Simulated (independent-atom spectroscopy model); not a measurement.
Calculated for a thin film: kinematic factor at the mean atomic weight, Rutherford cross section in the laboratory frame with L'Ecuyer screening, area = atoms × cross section. Energy loss, isotope splitting and nuclear resonances are left out, resolution is ideal, and atoms about as light as the ion give no peak. Conditions: 1.5 MeV ⁴He ions, scattering angle 170°.

Q: Which composition gives this spectrum?

```tsv
energy (keV)	relative intensity
775	9.2
998	9.5
1312	100.0
```

In this model the signal per atom, relative to the largest, is 0.0553 for the peak at 775, 0.143 for the peak at 998, 1.00 for the peak at 1312.

A. K₂Mg₂Sn₃
B. K₂Mg₅Sn₃
C. K₂Mg₃Sn₂
D. K₂Mg₁₀Sn

A: B. Assignments: 775 Mg, 998 K, 1312 Sn. Intensity over signal per atom gives Mg 9.2/0.0553 ≈ 170, K 9.5/0.143 ≈ 67, Sn 100.0/1.00 ≈ 100, in the ratio 5 : 2 : 3.
